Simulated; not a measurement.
Nb$_{2}$OSeTe:
```
Nb2OSeTe
1.0
    4.12455     0.00000     0.00000
    0.00000     4.12455     0.00000
    0.00000     0.00000    34.00000
O Nb Te Se
1 2 1 1
Direct
  0.00000   0.00000   0.48751
  0.50000   0.00000   0.49689
  0.00000   0.50000   0.49689
  0.50000   0.50000   0.55676
  0.50000   0.50000   0.44324
```
Free-standing layer in the xy plane with vacuum along z and no interaction between images.

Relaxed with PBE.

Problem. All from PBE in a plane-wave PAW code, unless another level is named. Give the dynamical stability at Γ.

Solution. no clearly imaginary mode.

Problem. What about the highest zone-centre frequency?

Solution. 510 cm⁻¹.

Space group P4mm (V2Se2O-type). The layer was typed in or built on a layer type; whether it exists free-standing was not checked. The PBE relaxation kept the symmetry of its start. The workflow began spin-polarised and lost its moments. As this level gives no gap, phonon frequencies hold no LO–TO term and depend on the k-mesh and smearing (Fermi–Dirac, 0.1 eV here). Scalar-relativistic: spin–orbit coupling is off unless named, which matters more the heavier the elements.

Potentials: the later of the program's two PAW sets.
